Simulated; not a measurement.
The relaxed structure here is a generated cell of ScAl3: the first start was made by a random draw of sites in a space group, and the end was not matched to a known phase here, so it may be hypothetical.

One stationary structure of ScAl$_{3}$. Space group Imma (No. 74). All values below come from PBEsol (plane waves to 420 eV, PAW, scalar-relativistic).

```cif
data_Al6Sc2
_chemical_formula_sum 'Al6 Sc2'
_space_group_name_H-M_alt 'P 1'
_space_group_IT_number 1
_cell_length_a 6.38192
_cell_length_b 6.38192
_cell_length_c 6.38192
_cell_angle_alpha 139.727
_cell_angle_beta 98.212
_cell_angle_gamma 95.405
loop_
_space_group_symop_operation_xyz
  'x, y, z'
loop_
_atom_site_label
_atom_site_type_symbol
_atom_site_fract_x
_atom_site_fract_y
_atom_site_fract_z
_atom_site_occupancy
Al1 Al 0.24146 0.33137 0.91009 1
Al2 Al 0.07873 0.66863 0.41009 1
Al3 Al 0.75854 0.66863 0.08991 1
Al4 Al 0.92127 0.33137 0.58991 1
Al5 Al 0.50000 0.00000 0.50000 1
Al6 Al 0.00000 0.00000 0.00000 1
Sc1 Sc 0.36670 0.61670 0.75000 1
Sc2 Sc 0.63330 0.38330 0.25000 1
```

```json
{
  "volume_per_atom": "19.71 Å³",
  "band_gap": "no gap (metallic)",
  "Density of states at the Fermi level": "about 0.69 states/eV/atom (0.05 eV Fermi–Dirac broadening, 12×12×12 k-mesh)",
  "shortest_distances": "Al–Al 2.60 Å; Al–Sc 2.79 Å; Sc–Sc 3.17 Å",
  "k-mesh": "12×12×12"
}
```

Band energies at high-symmetry points (eV from the Fermi level; labels of this space group; no spin-orbit coupling), from −5 eV up to 1.5 eV:

```
point                                                                              energies
-----  ------------------------------------------------------------------------------------
Γ      -4.25 -4.03 -2.23 -1.81 -1.60 -1.28 -1.15 -0.86 -0.35 -0.32 0.02 0.10 0.58 1.08 1.10
X            -4.77 -2.62 -2.35 -1.65 -1.17 -0.74 -0.73 -0.35 -0.26 0.28 0.50 0.52 0.93 1.03
F2                 -3.75 -3.71 -3.58 -1.70 -1.36 -0.52 -0.34 -0.25 0.12 0.23 0.25 0.95 1.28
Σ0                 -3.75 -3.71 -3.58 -1.70 -1.36 -0.52 -0.34 -0.25 0.12 0.23 0.25 0.95 1.28
Y0           -4.76 -2.62 -2.35 -1.65 -1.19 -0.74 -0.72 -0.35 -0.28 0.28 0.50 0.52 0.94 1.03
U0           -4.76 -2.62 -2.35 -1.65 -1.19 -0.74 -0.72 -0.35 -0.28 0.28 0.50 0.52 0.94 1.03
R                       -4.44 -3.87 -2.83 -2.14 -2.08 -2.03 -1.25 -0.17 0.43 0.49 0.67 1.06
W             -3.53 -3.53 -3.13 -3.13 -1.65 -1.65 -0.81 -0.81 0.75 0.75 0.85 0.85 1.11 1.11
```

The run was not spin-polarised, so magnetism was not tested.

The run could not lower the symmetry of its start; a shaken copy of this end point relaxes with PBEsol to C2/m (No. 12), 0.44 eV/atom lower.
